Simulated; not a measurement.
ThCo₅ (P6/mmm): the volume from the results

```
CELL_PARAMETERS angstrom
4.99900 0.00000 0.00000
-2.49950 4.32926 0.00000
0.00000 0.00000 4.00150
ATOMIC_POSITIONS crystal
Th 0.00000 0.00000 0.00000
Co 0.50000 0.00000 0.50000
Co 0.50000 0.50000 0.50000
Co 0.00000 0.50000 0.50000
Co 0.33333 0.66667 0.00000
Co 0.66667 0.33333 0.00000
```

The reference geometry is a structure as deposited in COD; nothing is relaxed.

Settings: PBEsol, 7×7×8 k mesh, Fermi–Dirac smearing of 0.08 eV. PAW means the program on its default frozen-core files. Site moments are integrated in spheres about the atoms. Start moments (μB): Co2 2, Co3 2, Co4 2, Co5 2, Co6 2.

The cell is scaled evenly, and every run starts from the same moments. Some of the runs:

| V/V₀ | cell moment (μB) | largest site moment (μB) | F − F(V₀) (meV/atom) | pressure (GPa) |
| --- | --- | --- | --- | --- |
| 0.96 | 6.08 | 1.38 | -25 | -3.9 |
| 1.1 | 6.68 | 1.56 | 139 | -20.0 |
| 1.15 | 6.83 | 1.60 | 236 | -23.1 |

**Question.** Another run of the series gave cell moment (μB) = 6.44, largest site moment (μB) = 1.48, F − F(V₀) (meV/atom) = 32, pressure (GPa) = -13.5. At which V/V₀ was it made?
A. 1.06
B. 1.2
C. 1.03
D. 0.9405
E. 0.98

**Answer.** C. V/V₀ = 1.03.

**Question.** Another run of the series gave cell moment (μB) = 6.55, largest site moment (μB) = 1.52, F − F(V₀) (meV/atom) = 72, pressure (GPa) = -16.6. At which V/V₀ was it made?
A. 0.9405
B. 1.06
C. 0.98
D. 1.2
E. 1.03

**Answer.** B. V/V₀ = 1.06.

The whole series:

```
  V/V₀  cell moment (μB)  largest site moment (μB)  F − F(V₀) (meV/atom)  pressure (GPa)
0.9405              5.95                      1.34                   -29            -0.5
  0.96              6.08                      1.38                   -25            -3.9
  0.98              6.20                      1.41                   -15            -7.0
     1              6.30                      1.44                     0            -9.8
  1.03              6.44                      1.48                    32           -13.5
  1.06              6.55                      1.52                    72           -16.6
   1.1              6.68                      1.56                   139           -20.0
  1.15              6.83                      1.60                   236           -23.1
   1.2              6.97                      1.65                   346           -25.4
```

The PAW files were made with PBE; the program remakes their cores once for the run's functional and then keeps them frozen. The runs typed with the search for lower states off end where their start leads. Spin–orbit coupling is left out although heavy atoms are present. These are results for the start and cell typed. The real compound can order otherwise, in a larger cell, or not at all, since semilocal functionals at zero temperature often overstate magnetism.

Run times: 9 timed runs behind this (inputs of 6 atoms) took 9.7 to 12 s of wall time each (median 11 s), on 4 threads of Intel Xeon Platinum 8488C (Sapphire Rapids). Launch command: `dft run input.yaml --threads 4 --pin off --max-ram 10240MiB --backend cpu --events-out ev --progress --plain --runs-dir out`. The hosts were shared with other jobs. The program was a development build.
